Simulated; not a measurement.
AlP in space group P6_222 (No. 180; Al on 3d, P on 3c), DFT-PBEsol with PAW potentials. The conduction-band minimum lies at M, with 3 equivalent valleys. Second derivatives d²E/dk² of the lowest band at one valley (eV·Å²), along Cartesian directions:

```csv
direction,d²E/dk²
[100],5.015
[010],18.83
[001],52.69
[110],11.89
[101],28.83
[011],35.74
```

Question: Find the principal effective masses, the density-of-states mass and the conductivity mass.

Answer: Off-diagonal terms follow from H_xy = H[110] − (H_xx + H_yy)/2, and m*/mₑ = 7.620 eV·Å² over each eigenvalue: 0.14, 0.40, 1.5. One valley's DOS mass (m₁m₂m₃)^(1/3) = 0.45, conductivity mass 3/(Σ 1/mᵢ) = 0.30 mₑ.

Question: What effective density of states Nc follows at 300 K for parabolic valleys?

Answer: Nc = 2.509e19 × 3 × (0.45)^(3/2) ≈ 2.3e19 cm⁻³.

Question: With the computed static dielectric constant 20.5 (mean of the diagonal), estimate a hydrogenic donor's binding energy and radius.

Answer: E = 13.606 eV × 0.30/20.5² ≈ 9.7 meV; a = 0.529 Å × ε/m* ≈ 36 Å. Semilocal masses tend to be too small where the gap is.

The start of the workflow was typed in or built on a structure type; neither database checked (COD, Materials Project) lists it. It is not the phase usual at ambient conditions (space group No. 216). The cell was relaxed with PBEsol under the symmetry of its start; of distortions, only those at the zone centre were tested.

Potentials: the earlier of the program's two PAW sets. The files were generated under PBE; for other functionals the program regenerates the frozen cores, and for LDA and PBEsol the local potential too.
